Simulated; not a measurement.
With the unnamed program at the PBEsol level (PAW), CdO in the CsCl type structure (Pm-3m) relaxes to a = 2.881 Å. Cd has 8 nearest neighbours from 2.50 Å (cubic); O has 8 nearest neighbours from 2.50 Å (cubic). Its formation energy from the elements is -0.65 eV/atom, with no fitted shifts.

Electronic character: metallic (no gap). Gap from PBEsol with spin–orbit coupling: none (metallic).

An equation-of-state fit gives a bulk modulus of 151 GPa. The relaxed-ion elastic constants in GPa are C11 = 328, C12 = 62.3, C44 = -25.7. The highest mode at Γ lies at 128 cm⁻¹.

The start of the workflow was typed in or built on a structure type; neither database checked (COD, Materials Project) lists it. It is not the phase usual at ambient conditions (space group No. 225). The cell was relaxed with PBEsol under the symmetry of its start. At this level the phase is mechanically unstable. As this level gives no gap, shear constants depend on the k-mesh and smearing (Fermi–Dirac, 0.1 eV here). As this level gives no gap, phonon frequencies hold no LO–TO term and depend on the k-mesh and smearing (Fermi–Dirac, 0.1 eV here). The references are the lowest solids computed at this level, not always the standard phases (solids in place of the gases). Spin–orbit coupling is left out wherever it is not named.

Potentials: the earlier of the program's two PAW sets. The files were generated under PBE; for other functionals the program regenerates the frozen cores, and for LDA and PBEsol the local potential too.
